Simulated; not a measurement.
According to plane-wave PAW PBE, Te₂Ru in the orthorhombic phase (Pnnm; Te on 4g, Ru on 2a) relaxes to a = 5.348 Å, b = 6.467 Å, c = 4.068 Å. Ru has 6 nearest neighbours from 2.65 Å (octahedral). Against the elements it lies at -0.31 eV/atom, with no fitted shifts.

The Kohn–Sham gap is 0.28 eV (indirect).

The first step of the workflow began from a Materials Project structure, measured or hypothetical; the Crystallography Open Database files this formula in space group No. 58, but the cells were not matched. Its standing as an ambient phase is unchecked. Symmetry was held in the PBE relaxation; its stability against distortions is not shown here. No spin polarisation was allowed. The references are the lowest solids computed at this level, not always the standard phases. Scalar-relativistic: spin–orbit coupling is off unless named, which matters more the heavier the elements.

Potentials: the earlier of the program's two PAW sets.
